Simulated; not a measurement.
Crystals of one structure type (rock salt) and one family of elements, relaxed and computed with PBEsol (plane waves, PAW).

```
crystal  gap (eV)    ε∞
-------  --------  ----
BaTe         1.46  6.25
BaO          1.84  4.28
CaSe         1.88     ?
BaS          2.04  4.99
CaS          2.16  5.21
SrO          3.20  3.87
CaO          3.54  3.86
```

Problem. Fit a straight line to ln ε∞ against ln E_g and predict the withheld value.

Solution. Least squares on the 6 shown rows: ln ε∞ = -0.48 × ln E_g + (1.933), with a scatter of 9 %. For CaSe this gives 5.10. The run itself gave 5.84, above the line by more than the scatter.

All cells were relaxed under the symmetry of their starts (and spin orders); stability against distortions was not tested throughout. Spin–orbit coupling is left out wherever it is not named.

Potentials: the later of the program's two PAW sets.
